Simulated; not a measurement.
Monolayer Ta (flat triangular-type, P6/mmm in the vacuum cell, 1 atoms) under equal strain ε along x and y, atoms relaxed, PBE in a plane-wave PAW code. Strained cells keep size and symmetry, so buckling is not allowed; words on stability below refer to the unstrained layer.

```json
[
 {"ε (%)": "-4", "tension xx (N/m)": "?"},
 {"ε (%)": "-2", "tension xx (N/m)": "-4.02"},
 {"ε (%)": "0", "tension xx (N/m)": "0.01"},
 {"ε (%)": "2", "tension xx (N/m)": "3.25"},
 {"ε (%)": "4", "tension xx (N/m)": "5.59"}
]
```

**Question.** Fit the shown tensions and predict the withheld one.

**Answer.** A parabola gives σ = 0.03 + 181.5ε + (-1056)ε² N/m, whose slope estimates C11 + C12. At ε = -0.04 that is -8.92 N/m. The run itself gave -8.47 N/m.

The layer was typed in or built on a layer type; whether it exists free-standing was not checked. It is flat by the symmetry kept. The cell was relaxed with PBE under the symmetry of its start; whether a distortion lowers the energy is not shown. The workflow began spin-polarised and lost its moments. The cell computed holds only one atom, so no antiferromagnetic order was within reach. Spin–orbit coupling is left out wherever it is not named.

Potentials: the later of the program's two PAW sets.
